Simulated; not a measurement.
Input:

Ge2W:
```xyz
6
Lattice="0.0000 4.1313 4.5592 2.3838 0.0000 4.5592 2.3838 4.1313 0.0000" Properties=species:S:1:pos:R:3 pbc="T T T"
Ge     2.3838     5.4925     4.5592
Ge     2.3838     2.7702     4.5592
Ge     3.5757     4.8359     6.8389
Ge     3.5757     7.5582     6.8389
W      0.0000     0.0000     0.0000
W      1.1919     2.0657     2.2796
```

This is the PBEsol-relaxed structure.

All from PBEsol in a plane-wave PAW code, unless another level is named. Estimate the electronic character.

metallic (no gap).

And the formation energy from the elements (no fitted shifts)?

0.10 eV/atom.

Next, the density of states at the Fermi level?

0.45 states/eV per atom (mean over ±0.08 eV).

Space group Fddd. The cell is a constructed one: a structure type filled with these elements; neither database checked (COD, Materials Project) lists it. COD files the formula under space group No. 139. Its standing as an ambient phase is unchecked. The PBEsol relaxation kept the symmetry of its start; its stability against distortions is not shown here. The run is not spin-polarised. The references are the lowest solids computed at this level, not always the standard phases. Scalar-relativistic: spin–orbit coupling is off unless named, which matters more the heavier the elements.

Potentials: the earlier of the program's two PAW sets. The files were generated under PBE; for other functionals the program regenerates the frozen cores, and for LDA and PBEsol the local potential too.
